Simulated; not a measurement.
Input:

CdBr₂:
```yaml
crystal:
  lattice:
    - [1.99823, 1.15368, 6.36059]
    - [-1.99823, 1.15368, 6.36059]
    - [0.00000, -2.30736, 6.36059]
  atoms:
    - { symbol: Cd, position: [0.00000, 0.00000, 0.00000] }
    - { symbol: Br, position: [0.74854, 0.74854, 0.74854] }
    - { symbol: Br, position: [0.25146, 0.25146, 0.25146] }
```

This is the r²SCAN+D4-relaxed structure.

Problem. All from plane-wave PAW r²SCAN+D4, unless another level is named. Predict the Bader charges.

Solution. Cd +1.09, Br -0.54 e.

Space group R-3m. The first step of the workflow began from a Materials Project structure, measured or hypothetical; the Crystallography Open Database files this formula in space group No. 166, but the cells were not matched. Whether it is the stable phase at ambient conditions was not checked. The cell was relaxed with r²SCAN+D4 under the symmetry of its start; its stability against distortions is not shown here.

Potentials: the later of the program's two PAW sets.
